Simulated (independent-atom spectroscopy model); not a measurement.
Simulated microprobe data: single-scattering Monte Carlo (8000 tracks, Dirac elastic cross sections, Joy-Luo stopping), k-ratios against notional pure-element standards, absorption on the way out, no fluorescence or Coster-Kronig feeding. H to Be give no line.

Question: At 15 keV and take-off angle 52.5° a compound of density 6.214 g/cm³ gives the k-ratios Ca Kα 0.127, P Kα 0.203, Ru Lα 0.596. It holds only these elements. What is its simplest formula?

Answer: The composition follows by iterating the matrix correction: CaP₂Ru₂, with mass fractions Ca 13.2 %, P 20.4 %, Ru 66.5 %. The matrix corrections, mass fraction over k-ratio, are Ca 1.04, P 1.00, Ru 1.12; the escaping fractions of the generated X-rays are Ca 0.82, P 0.83, Ru 0.85.

Run: 0.80 s of CPU time on 1 thread of Intel(R) Xeon(R) Processor @ 2.60GHz (shared host), peak memory 0.87 GiB. The time includes the standards where they had not yet been cached.
